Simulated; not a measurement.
TiPbO$_{3}$:
```
CELL_PARAMETERS angstrom
      3.93556     0.00000     0.00000
      0.00000     3.93556     0.00000
      0.00000     0.00000     3.93556
ATOMIC_POSITIONS crystal
  Ti 0.50000 0.50000 0.50000
  Pb 0.00000 0.00000 0.00000
  O  0.50000 0.00000 0.50000
  O  0.00000 0.50000 0.50000
  O  0.50000 0.50000 0.00000
```

x, y and z are the axes in which the lattice vectors are written.

### Question
Give the high-frequency dielectric tensor and the Born effective charge tensors of the independent atoms from DFPT, r²SCAN in a plane-wave PAW code.

### Answer

ε∞:
```
7.58  0.00  0.00
0.00  7.58  0.00
0.00  0.00  7.58
```
Z* of atom 1 (Ti), rows: field, columns: displacement, in e:
```
7.09  0.00  0.00
0.00  7.09  0.00
0.00  0.00  7.09
```
Z* of atom 2 (Pb), rows: field, columns: displacement, in e:
```
3.87  0.00  0.00
0.00  3.87  0.00
0.00  0.00  3.87
```
Z* of atom 3 (O), rows: field, columns: displacement, in e:
```
-2.57   0.00   0.00
 0.00  -5.81   0.00
 0.00   0.00  -2.57
```

Static charges for comparison (Bader): Ti1 +2.34, Pb2 +1.45, O3 -1.27 e. Born charges measure polarisation by displacement and can exceed these by far.

Space group Pm-3m (cubic perovskite). This is a known high-temperature phase of the composition, computed here at zero pressure and temperature. The cell was relaxed with r²SCAN under the symmetry of its start. At this level the phase is dynamically unstable (imaginary phonons). The run is not spin-polarised. Scalar-relativistic: spin–orbit coupling is off unless named, which matters more the heavier the elements.

Potentials: the earlier of the program's two PAW sets. The files were generated under PBE; for other functionals the program regenerates the frozen cores, and for LDA and PBEsol the local potential too.
